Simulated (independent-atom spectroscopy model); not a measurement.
Simulated without chemical shifts from Dirac-Slater cross sections, dipole angular factors and TPP-2M paths; analyser transmission is flat. The TPP-2M gap parameter is set to 0, which shortens the paths if the solid is an insulator. The tabulated P 2p energy lies about 5 eV above that of elemental phosphorus, near the values of phosphates. Listed are full shells bound by more than 14 eV, with kinetic energy above 150 eV and area above 1 % of the strongest (a doublet is listed only if both partners pass the cuts on binding and kinetic energy, and then whole if its stronger partner passes 1 %); Auger lines and the 2s levels of N, O and F are left out, and shallow levels are bands in real solids. Conditions: photon energy 1253.6 eV, 54.7° between source and analyser; density 7.543 g/cm³.

Problem. Which composition gives this spectrum?

| binding energy (eV) | relative intensity |
| --- | --- |
| 16.2 | 1.6 |
| 16.8 | 3.1 |
| 19.3 | 1.5 |
| 34.3 | 1.6 |
| 43.2 | 14.4 |
| 46.3 | 7.4 |
| 75.0 | 6.8 |
| 102.5 | 27.2 |
| 105.3 | 18.7 |
| 135.3 | 12.5 |
| 136.2 | 6.4 |
| 189.3 | 15.4 |
| 196.0 | 17.2 |
| 205.8 | 8.1 |
| 274.7 | 6.6 |
| 280.0 | 100.0 |
| 284.2 | 68.6 |
| 461.5 | 67.2 |
| 483.3 | 32.8 |
| 586.1 | 22.0 |
| 836.0 | 97.9 |
| 853.0 | 65.5 |

In this model the signal per atom, relative to the largest, is 0.0786 for the peak at 189.3, 1.00 for the peak at 836.0, 0.511 for the peak at 280.0.

A. LaP₂Ru₂
B. La₂PRu₂
C. LaP₁₂Ru₄
D. La₂P₂Ru

Solution. A. Assignments: 16.2 P 3s, 16.8 La 5p3/2, 19.3 La 5p1/2, 34.3 La 5s, 43.2 Ru 4p3/2, 46.3 Ru 4p1/2, 75.0 Ru 4s, 102.5 La 4d5/2, 105.3 La 4d3/2, 135.3 P 2p3/2, 136.2 P 2p1/2, 189.3 P 2s, 196.0 La 4p3/2, 205.8 La 4p1/2, 274.7 La 4s, 280.0 Ru 3d5/2, 284.2 Ru 3d3/2, 461.5 Ru 3p3/2, 483.3 Ru 3p1/2, 586.1 Ru 3s, 836.0 La 3d5/2, 853.0 La 3d3/2. Intensity over signal per atom gives P 15.4/0.0786 ≈ 200, La 97.9/1.00 ≈ 98, Ru 100.0/0.511 ≈ 200, in the ratio 2 : 1 : 2.
